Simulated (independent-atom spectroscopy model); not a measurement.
Model calculation of the refractive index n = 1 − δ + i β from Henke atomic scattering factors, independent atoms; the tables cover 30 eV to 30 keV.

The intended calculation: TbBr₃, density 4.081 g/cm³, photon energy 22162.9 eV.

Question: This was typed. What does the program do?

```yaml
formula: TbBr3
density: 4.081   # g/cm3
photon_energy: 60000   # eV
```

Answer: It refuses the input: photon energy outside the tables. The typed 60000 eV is above 30 keV. The sound input gives δ = 1.474e-06 and β = 6.811e-08.
